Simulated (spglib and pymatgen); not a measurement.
Space group Fm-3m (No. 225); a = 9.993 Å, b = 9.993 Å, c = 9.993 Å, α = 90.00°, β = 90.00°, γ = 90.00°

```
atom  site  symmetry       x       y       z
----  ----  --------  ------  ------  ------
Rb      8c      -43m  0.2500  0.2500  0.2500
Ti      4a      m-3m  0.0000  0.0000  0.0000
Cl     24e      4m.m  0.0000  0.0000  0.2353
```

Q: Generate every atomic position in the conventional cell.

A: 36 atoms, in fractional coordinates:

| atom | x | y | z |
|---|---|---|---|
| Rb | 0.2500 | 0.2500 | 0.2500 |
| Rb | 0.2500 | 0.2500 | 0.7500 |
| Rb | 0.2500 | 0.7500 | 0.2500 |
| Rb | 0.2500 | 0.7500 | 0.7500 |
| Rb | 0.7500 | 0.2500 | 0.2500 |
| Rb | 0.7500 | 0.2500 | 0.7500 |
| Rb | 0.7500 | 0.7500 | 0.2500 |
| Rb | 0.7500 | 0.7500 | 0.7500 |
| Ti | 0.0000 | 0.0000 | 0.0000 |
| Ti | 0.0000 | 0.5000 | 0.5000 |
| Ti | 0.5000 | 0.0000 | 0.5000 |
| Ti | 0.5000 | 0.5000 | 0.0000 |
| Cl | 0.0000 | 0.0000 | 0.2353 |
| Cl | 0.0000 | 0.0000 | 0.7647 |
| Cl | 0.0000 | 0.2353 | 0.0000 |
| Cl | 0.0000 | 0.2647 | 0.5000 |
| Cl | 0.0000 | 0.5000 | 0.2647 |
| Cl | 0.0000 | 0.5000 | 0.7353 |
| Cl | 0.0000 | 0.7353 | 0.5000 |
| Cl | 0.0000 | 0.7647 | 0.0000 |
| Cl | 0.2353 | 0.0000 | 0.0000 |
| Cl | 0.2353 | 0.5000 | 0.5000 |
| Cl | 0.2647 | 0.0000 | 0.5000 |
| Cl | 0.2647 | 0.5000 | 0.0000 |
| Cl | 0.5000 | 0.0000 | 0.2647 |
| Cl | 0.5000 | 0.0000 | 0.7353 |
| Cl | 0.5000 | 0.2353 | 0.5000 |
| Cl | 0.5000 | 0.2647 | 0.0000 |
| Cl | 0.5000 | 0.5000 | 0.2353 |
| Cl | 0.5000 | 0.5000 | 0.7647 |
| Cl | 0.5000 | 0.7353 | 0.0000 |
| Cl | 0.5000 | 0.7647 | 0.5000 |
| Cl | 0.7353 | 0.0000 | 0.5000 |
| Cl | 0.7353 | 0.5000 | 0.0000 |
| Cl | 0.7647 | 0.0000 | 0.0000 |
| Cl | 0.7647 | 0.5000 | 0.5000 |

The structure is the DFT-relaxed one (GGA, GGA+U or r2SCAN) of Materials Project entry mp-27827. Worked out with spglib and pymatgen to 0.01 Å.
